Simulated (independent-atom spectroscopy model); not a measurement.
Calculated: angle-resolved photoelectron peak ratio of a uniform film on a substrate, with effective attenuation lengths from TPP-2M inelastic mean free paths (nominal band gaps) corrected for elastic scattering by the single-scattering albedo, Dirac-Hartree-Slater cross sections, magic-angle geometry in the dipole approximation. Angles are from the surface normal. Film Si₃N₄ (2.85 g/cm³) on GaAs (5.32 g/cm³), photon energy 1486.7 eV, peaks N 1s (film) and Ga 2p3/2 (substrate).

Attenuation lengths: 2.34 nm for the film peak in the film, 0.957 nm for the substrate peak in the film and 0.826 nm in the substrate.

**Question.** The model is R = R∞·[1 − exp(−d/(L_f cos θ))]/exp(−d/(L_s cos θ)), with L_f and L_s the lengths of the film and substrate peaks in the film, and R∞ = 0.5270 the ratio of the two bulk signals. How thick is the film?

| emission angle (°) | film/substrate ratio |
| --- | --- |
| 0 | 0.625 |
| 10 | 0.643 |
| 20 | 0.706 |
| 30 | 0.833 |
| 40 | 1.08 |
| 45 | 1.30 |
| 50 | 1.64 |
| 55 | 2.19 |

**Answer.** d = 1.1 nm. At normal emission 1 − exp(−d/L_f) = 0.376 and exp(−d/L_s) = 0.317, which gives R ≈ 0.625.
